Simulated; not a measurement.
Method: DFT PBE, scalar-relativistic, plane waves, PAW. Cutoff 420 eV, Γ-centred meshes of about 0.25 Å⁻¹ or finer for metals and 0.3 Å⁻¹ for insulators (2π included), Gaussian smearing. No spin polarisation.

A search for GaSn4S3 relaxed 24 candidates briefly (structure types from databases with the species swapped, cells proposed by chemical analogy and random cells on Wyckoff sites, of up to 16 atoms) and refined the best few, then tested the leader with random kicks.

Energies over the elements count from the elements' standard structures at the same level, with no fitted energy shifts. The references include grey tin.

Question: What did the search find?

Answer: Space group P1 (No. 1), triclinic, a = 5.826 Å, b = 5.830 Å, c = 5.873 Å, α = 90.3°, β = 90.1°, γ = 90.4°. Ga has 6 Sn at 2.91–2.97 Å; Sn on its first site is surrounded by 2 S at 2.74–2.75 Å, 2 Ga at 2.91–2.97 Å and 2 S at 3.09 Å; around Sn on its second site lie 3 S at 2.74–2.81 Å and 3 S at 3.02–3.15 Å; Sn on its third site has 2 S at 2.69–2.73 Å, 2 Ga at 2.92 Å and 2 S at 3.10–3.19 Å; S on its first site has 3 Sn at 2.69–2.79 Å and 3 Sn at 3.05–3.19 Å; 3 more sites not described. It came from a cell proposed by chemical analogy (Pm-3m), after a further fall when its atoms were moved at random. Its energy over the elements is −0.29 eV/atom, and it has no gap on the mesh. Its phonons weren't computed. With its atoms moved at random it came back.

```cif
data_structure
_symmetry_space_group_name_H-M 'P1'
_symmetry_Int_Tables_number 1
_cell_length_a 5.8263
_cell_length_b 5.8296
_cell_length_c 5.8732
_cell_angle_alpha 90.285
_cell_angle_beta 90.126
_cell_angle_gamma 90.427
_cell_volume 199.47
loop_
_atom_site_label
_atom_site_type_symbol
_atom_site_symmetry_multiplicity
_atom_site_Wyckoff_symbol
_atom_site_fract_x
_atom_site_fract_y
_atom_site_fract_z
_atom_site_occupancy
Ga1 Ga 1 a 0.99634 0.99905 0.01109 1
Sn1 Sn 1 a 0.01317 0.01746 0.50628 1
Sn2 Sn 1 a 0.51141 0.49107 0.50566 1
Sn3 Sn 1 a 0.01738 0.49897 0.98001 1
Sn4 Sn 1 a 0.49870 0.98076 0.98042 1
S1 S 1 a 0.48395 0.01277 0.52304 1
S2 S 1 a 0.99259 0.48760 0.52292 1
S3 S 1 a 0.48648 0.51231 0.97057 1
```

It is the lowest that this search found, not a proven ground state; larger cells weren't tried, and a mixture of other phases may lie lower. An odd number of electrons in the primitive cell allows no gap without spin; a larger cell or a magnetic state could open one. The reference form of S is held partly by dispersion forces, which this level lacks. The runs of the search kept here took about 140 CPU minutes on Intel(R) Xeon(R) 6975P-C (Granite Rapids), a shared host. Some candidate types were left out of the draw beforehand, so a known form may be missing.
